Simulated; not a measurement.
A run. Input:

Input:
```yaml
crystal:
  lattice:
    - [3.8684937815, 0.0, 0.0]
    - [0.0, 3.8684937815, 0.0]
    - [0.0, 0.0, 5.064553854]
  atoms:
    - { symbol: Sn, position: [0.5, 0.0, 0.2287985137] }
    - { symbol: Sn, position: [0.0, 0.5, 0.7712014863] }
    - { symbol: O, position: [0.0, 0.0, 0.0] }
    - { symbol: O, position: [0.5, 0.5, 0.0] }
kpoints:
  mp_grid: { grid: [7, 7, 6] }
basis: { xc_grid: 2 }
hamiltonian:
  xc: pbe
  pseudopotentials: { kind: paw }
scf:
  occupations: { method: gaussian, width: 0.01 }
relax:
  f_tol: 0.01
  max_steps: 60
  cell: { stress_tol: 0.015 }
output: { eigenvalues: true }
```

Output (shortened):

```
Pseudopotential: Sn, paw, valence charge 14
Pseudopotential: O, paw, valence charge 6
Functional definition: PBE
Crystal: 4 atoms, lattice volume = 75.792 Å³
Basis set: ecut = 420 eV, 1513 PW (Γ), exchange–correlation on 54×54×72 points (8 copies of the dense FFT grid, shifted against one another)
Bands: 24, of which v1, the nominal top of the filled ones, is band 20 counted from 1 (19 counted from 0)
Symmetry: 16 space group operations
Space group: P4/nmm (ITA 129), of the structure as read, at distance tolerance 4.2e-5 Å
k-points: 40 of 294
SCF iter   1: F=—  HF=-13183.405086 eV  |F-HF|=—  |Δ(HF+E_count)|=         —  Δρ=1.31e-3  dr2=9.84e-4  ethr=1.77e-3  ⟨swp⟩=6.2  Hψ=4537  notcnv=0
preconditioner: auto → Resta (q_TF=auto, 2.453 Å⁻¹)
SCF iter   2: F=—  HF=-13183.404706 eV  |F-HF|=—  |Δ(HF+E_count)|=   3.80e-4  Δρ=8.23e-4  dr2=3.67e-4  ethr=2.46e-6  ⟨swp⟩=2.1  Hψ=2245  notcnv=0
SCF iter   3: F=—  HF=-13183.405128 eV  |F-HF|=—  |Δ(HF+E_count)|=   4.22e-4  Δρ=3.30e-4  dr2=6.44e-5  ethr=9.17e-7  ⟨swp⟩=2.0  Hψ=1920  notcnv=0
SCF iter   4: F=—  HF=-13183.405132 eV  |F-HF|=—  |Δ(HF+E_count)|=   4.10e-6  Δρ=1.09e-4  dr2=8.65e-6  ethr=1.61e-7  ⟨swp⟩=2.0  Hψ=1366  notcnv=0
SCF iter   5: F=—  HF=-13183.405131 eV  |F-HF|=—  |Δ(HF+E_count)|=   4.93e-7  Δρ=9.62e-5  dr2=5.99e-6  ethr=2.16e-8  ⟨swp⟩=2.0  Hψ=1760  notcnv=0
SCF iter   6: F=—  HF=-13183.405131 eV  |F-HF|=—  |Δ(HF+E_count)|=   5.97e-7  Δρ=1.36e-5  dr2=1.19e-7  ethr=1.50e-8  ⟨swp⟩=2.0  Hψ=1309  notcnv=0
SCF iter   7: F=-13183.405131 eV  HF=-13183.405131 eV  |F-HF|=8.00e-10  |Δ(HF+E_count)|=   1.09e-7  Δρ=3.47e-6  dr2=5.67e-9  ethr=2.50e-10  ⟨swp⟩=6.0  Hψ=3976  notcnv=0
SCF 1 converged in 7 iterations: F = -13183.405131 eV  dr2 = 5.67e-9
relax step   1: F+E_penalty+E_count = -13183.40513070 eV  Δ(F+E_penalty+E_count) = +0.000e0 eV  max|allowed force component| = 2.816e-3 eV/Å  Δτ_max = 0.0000 Å  P = +0.014 GPa  Ω = 75.792 Å³  (7 SCF iters, dr2 threshold 1.00e-7 eV, accepted)
Crystal: 4 atoms, lattice volume = 75.829 Å³
iter 1 solved again at ethr=2.34e-9 eV; its pass at ethr=3.10e-3 eV (dr2=9.36e-7 eV) is discarded
SCF iter   1: F=—  HF=-13183.405085 eV  |F-HF|=—  |Δ(HF+E_count)|=         —  Δρ=4.37e-5  dr2=1.33e-6  ethr=2.34e-9  ⟨swp⟩=3.0  Hψ=5795  notcnv=0
preconditioner: auto → Resta (q_TF=auto, 2.452 Å⁻¹)
SCF iter   2: F=—  HF=-13183.405045 eV  |F-HF|=—  |Δ(HF+E_count)|=   4.01e-5  Δρ=2.53e-5  dr2=3.91e-7  ethr=2.34e-9  ⟨swp⟩=2.1  Hψ=1117  notcnv=0
SCF iter   3: F=—  HF=-13183.405045 eV  |F-HF|=—  |Δ(HF+E_count)|=   1.10e-7  Δρ=1.84e-5  dr2=2.42e-7  ethr=9.78e-10  ⟨swp⟩=2.0  Hψ=1360  notcnv=0
SCF iter   4: F=-13183.405045 eV  HF=-13183.405045 eV  |F-HF|=3.03e-9  |Δ(HF+E_count)|=   3.21e-8  Δρ=2.92e-6  dr2=3.66e-9  ethr=1.10e-11  ⟨swp⟩=4.3  Hψ=4212  notcnv=0
SCF 2 converged in 4 iterations: F = -13183.405045 eV  dr2 = 3.66e-9
relax step   2: F+E_penalty+E_count = -13183.40504525 eV  Δ(F+E_penalty+E_count) = +8.545e-5 eV  max|allowed force component| = 3.023e-3 eV/Å  Δτ_max = 0.0003 Å  P = -0.001 GPa  Ω = 75.829 Å³  energy of the carried Pulay correction = -9.276e-5 eV  (4 SCF …
Crystal: 4 atoms, lattice volume = 75.879 Å³
iter 1 solved again at ethr=8.97e-9 eV; its pass at ethr=3.10e-3 eV (dr2=3.59e-6 eV) is discarded
SCF iter   1: F=—  HF=-13183.404959 eV  |F-HF|=—  |Δ(HF+E_count)|=         —  Δρ=7.46e-5  dr2=3.95e-6  ethr=8.97e-9  ⟨swp⟩=3.0  Hψ=5522  notcnv=0
preconditioner: auto → Resta (q_TF=auto, 2.452 Å⁻¹)
SCF iter   2: F=—  HF=-13183.404918 eV  |F-HF|=—  |Δ(HF+E_count)|=   4.11e-5  Δρ=3.45e-5  dr2=6.77e-7  ethr=8.97e-9  ⟨swp⟩=2.7  Hψ=1664  notcnv=0
SCF iter   3: F=—  HF=-13183.404918 eV  |F-HF|=—  |Δ(HF+E_count)|=   2.95e-8  Δρ=2.01e-5  dr2=2.58e-7  ethr=1.69e-9  ⟨swp⟩=2.3  Hψ=1412  notcnv=0
SCF iter   4: F=—  HF=-13183.404918 eV  |F-HF|=—  |Δ(HF+E_count)|=   2.05e-8  Δρ=4.56e-6  dr2=1.71e-8  ethr=6.45e-10  ⟨swp⟩=2.0  Hψ=1232  notcnv=0
SCF iter   5: F=—  HF=-13183.404918 eV  |F-HF|=—  |Δ(HF+E_count)|=   5.26e-9  Δρ=1.09e-6  dr2=8.36e-10  ethr=4.26e-11  ⟨swp⟩=2.0  Hψ=1247  notcnv=0
SCF iter   6: F=—  HF=-13183.404918 eV  |F-HF|=—  |Δ(HF+E_count)|=  7.19e-10  Δρ=2.32e-7  dr2=4.47e-11  ethr=2.09e-12  ⟨swp⟩=2.9  Hψ=1663  notcnv=0
SCF iter   7: F=-13183.404918 eV  HF=-13183.404918 eV  |F-HF|=1.82e-12  |Δ(HF+E_count)|=  8.19e-11  Δρ=3.32e-8  dr2=1.25e-12  ethr=1.00e-12  ⟨swp⟩=5.0  Hψ=4448  notcnv=0
SCF 3 converged in 7 iterations: F = -13183.404918 eV  dr2 = 1.25e-12
relax step   3: F+E_penalty+E_count = -13183.40491792 eV  Δ(F+E_penalty+E_count) = +1.273e-4 eV  max|allowed force component| = 1.473e-3 eV/Å  Δτ_max = 0.0009 Å  P = -0.002 GPa  Ω = 75.879 Å³  energy of the carried Pulay correction = -2.214e-4 eV  (7 SCF iters, accepted)
Crystal: 4 atoms, lattice volume = 75.879 Å³
iter 1 solved again at ethr=1.25e-7 eV; its pass at ethr=3.10e-3 eV (dr2=5.01e-5 eV) is discarded
SCF iter   1: F=—  HF=-13183.405248 eV  |F-HF|=—  |Δ(HF+E_count)|=         —  Δρ=3.60e-5  dr2=3.12e-8  ethr=1.25e-7  ⟨swp⟩=3.3  Hψ=7084  notcnv=0
preconditioner: auto → Resta (q_TF=auto, 2.452 Å⁻¹)
SCF iter   2: F=—  HF=-13183.405220 eV  |F-HF|=—  |Δ(HF+E_count)|=   2.80e-5  Δρ=1.82e-5  dr2=8.03e-9  ethr=7.80e-11  ⟨swp⟩=2.9  Hψ=1891  notcnv=0
SCF iter   3: F=—  HF=-13183.405225 eV  |F-HF|=—  |Δ(HF+E_count)|=   4.77e-6  Δρ=1.09e-6  dr2=1.18e-10  ethr=2.01e-11  ⟨swp⟩=2.0  Hψ=1358  notcnv=0
SCF iter   4: F=—  HF=-13183.405225 eV  |F-HF|=—  |Δ(HF+E_count)|=   1.33e-8  Δρ=2.52e-7  dr2=3.11e-11  ethr=1.00e-12  ⟨swp⟩=2.1  Hψ=1297  notcnv=0
SCF iter   5: F=-13183.405225 eV  HF=-13183.405225 eV  |F-HF|=3.64e-12  |Δ(HF+E_count)|=  7.28e-12  Δρ=6.21e-8  dr2=1.82e-12  ethr=1.00e-12  ⟨swp⟩=5.3  Hψ=4327  notcnv=0
SCF 4 converged in 5 iterations: F = -13183.405225 eV  dr2 = 1.82e-12
relax step   4: F+E_penalty+E_count = -13183.40522475 eV  Δ(F+E_penalty+E_count) = -3.068e-4 eV  max|allowed force component| = 1.453e-3 eV/Å  Δτ_max = 0.0000 Å  P = +0.003 GPa  Ω = 75.879 Å³  stress off target by 1.08e-2 GPa  SCF on the basis re-selected at …
basis re-selected at this cell: Δ(F+E_penalty+E_count) = -3.068e-4 eV, ΔP = +0.005 GPa vs the last step
the relaxation is at rest under the 16 symmetry operations that the run kept from its start: a minimum is not shown …
SCF converged after 5 iterations
Stability not checked: this state was not tested for a lower state beside it, because too few of the mixer's solves of this state at the end of the SCF gave a …
Free energy (F): -13183.405225 eV
Harris-Foulkes:  -13183.405225 eV  (|F-HF|=3.64e-12)
Internal energy: -13183.405225 eV  (E = F + TS)
E sigma→0 (E₀):  -13183.405225 eV
Fermi energy:    9.087881 eV
--- Per-component energies (eV) ---
  E_band       = -223.381456
  E_kinetic    = 721.717347
  E_local      = -2899.957921  (includes V_loc(G=0)·N_el)
  E_nonlocal   = 31.769974
  E_hartree    = 1541.709886
  E_xc         = -912.424778
  E_vxc        = -379.784395  (∫ρ·V_xc dr)
  E_paw        = -8588.033301  (= ΣΔE_a)
  E_vpaw       = -780.550919  (= ΣTr[D̂ρ^β])
  E_aug_tail   = 0.004753  (compensation charges beyond the density's cutoff)
  E_ewald      = -3078.191185
  E_smearing   =  0.000000  (= −TS)
  E_closure    =  0.000000  (closes the sum)
  Σ components = -13183.405225   (vs F -13183.405225, Δ=0.00e0)
  [band-id]    e_kinetic+e_local+e_nonlocal+2·e_hartree+e_vxc+e_vpaw+e_augmentation_tail = -223.381389   (vs E_band -223.381456, Δ=6.71e-5)
--- Forces (eV/Å), atoms counted from 1 ---
  atom   1  Sn     0.00000000     0.00000000     0.00145319
  atom   2  Sn     0.00000000     0.00000000    -0.00145319
  atom   3  O      0.00000000     0.00000000     0.00000000
  atom   4  O      0.00000000     0.00000000     0.00000000
  max |Σ_I F_I| component: 5.57e-17 eV/Å
--- Stress (GPa, compression-positive) ---
       -0.000851       0.000000       0.000000
        0.000000      -0.000851       0.000000
        0.000000       0.000000       0.010849
  P = ⅓ Tr σ = 0.0030 GPa (0.030 kbar)
--- Band table (eV; the first three rows and the last of 40) ---
  k-point 0: bands = ["-13.0186", "-12.6558", "-12.6449", "-12.6449", "-12.6213", "-12.5993", "-12.5780", "-12.5620", "-12.5453", "-12.5453", "-10.9568", "-8.5810", "1.3713", "2.5240", "2.9197", "2.9197", "5.5811", "5.8548", "5.8548", "8.7288", "10.6651", …
  k-point 1: bands = ["-13.0164", "-12.6580", "-12.6408", "-12.6408", "-12.6195", "-12.5971", "-12.5798", "-12.5641", "-12.5498", "-12.5498", "-10.9514", "-8.5811", "0.8823", "2.9388", "2.9388", "3.2578", "5.5684", "5.8521", "5.8521", "8.4289", "10.5047", …
  k-point 2: bands = ["-13.0119", "-12.6626", "-12.6311", "-12.6311", "-12.6153", "-12.5914", "-12.5840", "-12.5694", "-12.5603", "-12.5603", "-10.9404", "-8.5812", "0.3597", "2.9773", "2.9773", "4.4670", "5.5438", "5.8450", "5.8450", "7.5522", "10.4469", …
  k-point 39: bands = ["-12.9333", "-12.9190", "-12.6317", "-12.6288", "-12.6056", "-12.6049", "-12.5628", "-12.5624", "-12.5424", "-12.5416", "-9.4923", "-9.3703", "0.2496", "0.3853", "3.4258", "3.7236", "6.2562", "6.4306", "6.4693", "6.5228", "11.3674", …
--- Relaxed structure (3 steps of the walk, 3 accepted, 1 SCFs on fresh bases) ---
  F+E_penalty+E_count = -13183.40522475 eV   max|allowed force component| = 1.453e-3 eV/Å   (the final SCF, on the basis selected at the relaxed cell)
  cell:  # Å, volume = 75.8790 Å³
    - [3.8681624879875973, 0.0, 0.0]
    - [0.0, 3.8681624879875973, 0.0]
    - [0.0, 0.0, 5.071215240598165]
  atoms:
    - { symbol: Sn, position: [0.5, 0.0, 0.22857050981026386] }
    - { symbol: Sn, position: [0.0, 0.5, 0.7714294901897361] }
    - { symbol: O, position: [0.0, 0.0, 0.0] }
    - { symbol: O, position: [0.5, 0.5, 0.0] }
```

Cost: around 16 core-seconds (rough) on shared cores.

The cell was relaxed with PBE under the symmetry of its start. A crystal of weakly bound layers computed without a dispersion correction: the cell and the soft elastic constants depend strongly on that. Spin–orbit coupling is left out wherever it is not named.

Potentials: the later of the program's two PAW sets.

The program is a plane-wave DFT code.
